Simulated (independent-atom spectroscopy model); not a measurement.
Calculated for a thin film: kinematic factor at the mean atomic weight, Rutherford cross section in the laboratory frame with L'Ecuyer screening, area = atoms × cross section. Energy loss, isotope splitting and nuclear resonances are left out, resolution is ideal, and atoms about as light as the ion give no peak. Conditions: 2 MeV ⁴He ions, scattering angle 165°.

Q: Every element of the compound shows at least one peak. Which elements are present, and in what ratio?

```
energy (keV)  relative intensity
         862                16.4
        1335                 7.8
        1675               100.0
```

In this model the signal per atom, relative to the largest, is 0.0492 for the peak at 862, 0.234 for the peak at 1335, 1.00 for the peak at 1675.

A: KY₃F₁₀. Assignments: 862 F, 1335 K, 1675 Y. Intensity over signal per atom gives F 16.4/0.0492 ≈ 330, K 7.8/0.234 ≈ 33, Y 100.0/1.00 ≈ 100, in the ratio 10 : 1 : 3.
